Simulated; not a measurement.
**Question.** CdTe (rock salt, space group No. 225) is relaxed with LDA in a plane-wave PAW code. What lattice parameters of the conventional cell result?

**Answer.** a = 5.929 Å.

**Question.** Is it a metal or does it have a gap at this level?

**Answer.** No gap at this level.

Space group Fm-3m (rock salt). This is a known high-pressure phase of the composition, computed here at zero pressure and temperature. Symmetry was held in the LDA relaxation; of distortions, only those at the zone centre were tested. Scalar-relativistic: spin–orbit coupling is off unless named, which matters more the heavier the elements.

Potentials: the later of the program's two PAW sets.
